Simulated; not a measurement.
BaAg2SnSe4:
```
BaAg2SnSe4
1.0
   -3.57617     3.85127     4.27400
    3.57617    -3.85127     4.27400
    3.57617     3.85127    -4.27400
Ba Ag Sn Se
1 2 1 4
Direct
  0.00000   0.00000   0.00000
  0.32204   0.82204   0.50000
  0.67796   0.17796   0.50000
  0.50000   0.50000   0.00000
  0.51652   0.53120   0.39885
  0.13235   0.11768   0.60115
  0.48348   0.88232   0.01467
  0.86765   0.46880   0.98533
```

Relaxed with PBE. Special points in fractions of this cell's reciprocal vectors: Γ (0.000, 0.000, 0.000); X (0.500, 0.500, -0.500); F2 (0.425, 0.575, -0.425); Σ0 (-0.425, 0.425, 0.425); Y0 (0.453, -0.453, 0.453); U0 (0.547, 0.453, -0.453); R (0.000, 0.500, 0.000); W (0.250, 0.250, 0.250); S (0.500, 0.000, 0.000); T (0.000, 0.000, 0.500).

List the band energies nearest the valence-band maximum at these points for PBE (plane waves, PAW).

In eV from the valence-band maximum; about four levels below and three above (degenerate sets whole), none deeper than 8.9 eV; points with the same levels are listed once.

| k | below | above |
|---|---|---|
| Γ | -1.80 -1.73 -1.68 -1.61 | 0.18 2.00 2.15 |
| X | -2.66 -1.68 -1.59 0.00 | 0.40 1.87 2.00 |
| F2 | -2.49 -1.67 -1.65 -0.16 | 0.55 1.90 1.95 |
| Y0 | -2.60 -1.70 -1.58 -0.09 | 0.44 1.82 2.18 |
| R | -1.99 -1.73 -1.37 -1.21 | 0.99 1.60 2.25 |
| W | -2.08 -1.99 -1.95 -1.50 | 0.68 1.91 2.23 |
| S | -2.18 -1.87 -1.83 -0.88 | 0.80 2.01 2.02 |
| T | -2.03 -2.00 -1.95 -1.27 | 0.88 1.64 2.39 |

Space group I222. The first step of the workflow began from a Materials Project structure, measured or hypothetical; the Crystallography Open Database files this formula in space group No. 23, but the cells were not matched. Whether it is the stable phase at ambient conditions was not checked. The PBE relaxation kept the symmetry of its start; its stability against distortions is not shown here. The run is not spin-polarised. Scalar-relativistic: spin–orbit coupling is off unless named, which matters more the heavier the elements.

Potentials: the later of the program's two PAW sets.
